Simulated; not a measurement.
Problem. Each is relaxed and computed with r²SCAN in a plane-wave PAW code. Which is the only metal?
A) SiCO4, I-4 (Si on 2a, C on 2c, O on 8g)
B) HfC, zinc blende
C) Zr2C, P4/nmm (Zr on 2a, Zr on 2c, C on 2c)
D) SiC, 4H polytype

Solution. C, Zr2C, P4/nmm (Zr on 2a, Zr on 2c, C on 2c). Zr2C: metal; SiCO4: gap 7.90 eV (indirect); HfC: gap 0.57 eV (direct); SiC: gap 2.60 eV (indirect). Constructed cells (a structure type filled with these elements, in neither database checked): Zr2C, P4/nmm (Zr on 2a, Zr on 2c, C on 2c). Typed or built starts, not in the databases checked: SiCO4, I-4 (Si on 2a, C on 2c, O on 8g); HfC, zinc blende. Not the usual ambient phase: HfC, zinc blende. All cells were relaxed under the symmetry of their starts (and spin orders); stability against distortions was not tested throughout. Rows with no word on spin ran without spin polarisation. Scalar-relativistic: spin–orbit coupling is off unless named, which matters more the heavier the elements.

Potentials: the earlier of the program's two PAW sets. The files were generated under PBE; for other functionals the program regenerates the frozen cores, and for LDA and PBEsol the local potential too.
